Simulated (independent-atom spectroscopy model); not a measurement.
Ion backscattering of TbCuSe₂

Material: TbCuSe₂, density 7.461 g/cm³ (from a DFT-relaxed cell). Calculated for a thin film: kinematic factor at the mean atomic weight, Rutherford cross section in the laboratory frame with L'Ecuyer screening, area = atoms × cross section. Energy loss, isotope splitting and nuclear resonances are left out, resolution is ideal, and atoms about as light as the ion give no peak.

Input settings:

```yaml
task: "rbs"
elements: ["Tb", "Cu", "Se"]
counts: [1, 1, 2]
density: 7.461   # g/cm^3
ion: "H"
ion_energy: 0.1   # MeV
scattering_angle: 160   # deg
```

Conditions: 0.1 MeV ¹H ions, scattering angle 160°.

```tsv
energy (keV)	assignment	relative intensity	kinematic factor	cross section (b/sr)
94.0	Cu	21.8	0.9404	111
95.2	Se	59.4	0.9517	151
97.6	Tb	100.0	0.9757	507
```

**Question.** How do the shares of the listed intensity compare with the atomic fractions?

**Answer.** Tb: 55.2 % of the intensity, 25.0 % of the atoms; Se: 32.8 % of the intensity, 50.0 % of the atoms; Cu: 12.0 % of the intensity, 25.0 % of the atoms. The Rutherford cross section grows roughly as Z².
